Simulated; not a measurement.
CsCl:
```cif
data_ClCs
_chemical_formula_sum 'Cs1 Cl1'
_space_group_name_H-M_alt 'Pm-3m'
_space_group_IT_number 221
_space_group_name_Hall '-P 4 2 3'
_cell_length_a 4.06859
_cell_length_b 4.06859
_cell_length_c 4.06859
_cell_angle_alpha 90.000
_cell_angle_beta 90.000
_cell_angle_gamma 90.000
loop_
_atom_site_label
_atom_site_type_symbol
_atom_site_symmetry_multiplicity
_atom_site_Wyckoff_symbol
_atom_site_fract_x
_atom_site_fract_y
_atom_site_fract_z
_atom_site_occupancy
Cs1 Cs 1 a 0.00000 0.00000 0.00000 1
Cl1 Cl 1 b 0.50000 0.50000 0.50000 1
```

Relaxed with PBEsol.

**Question.** Decompose the optical modes at the zone centre into irreducible representations, and say which are infrared and Raman allowed.

**Answer.** Point group m-3m: Γ_opt = T1u. Infrared: T1u. Raman: none.

**Question.** Assign frequencies (DFPT, PBEsol in a plane-wave PAW code; without the LO–TO term).

**Answer.** T1u 93 cm⁻¹.

Symmetry was held in the PBEsol relaxation. Scalar-relativistic: spin–orbit coupling is off unless named, which matters more the heavier the elements.

Potentials: the earlier of the program's two PAW sets. The files were generated under PBE; for other functionals the program regenerates the frozen cores, and for LDA and PBEsol the local potential too.
